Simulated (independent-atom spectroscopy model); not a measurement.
## Electron backscattering and penetration of Sr₃LiTa₄O₁₂F₂

Material: Sr₃LiTa₄O₁₂F₂, density 6.739 g/cm³ (from a DFT-relaxed cell). Monte Carlo simulation with 6000 electron tracks, free-atom Dirac elastic cross sections and the Joy-Luo stopping power; no straggling, secondaries or channelling.

Beam tilt 70° from the normal.

```tsv
beam (keV)	backscatter coefficient	mean exit energy / beam energy	depth holding 99 % of tracks (nm)	median deposition depth (nm)	radius holding 90 % of exits (nm)
2	0.55	0.75	37	7.1	24
3	0.58	0.76	66	14	42
7	0.61	0.81	230	54	140
```

Run: 0.18 s of CPU time on 1 thread of Intel(R) Xeon(R) Processor @ 2.60GHz (shared host), peak memory 0.87 GiB.
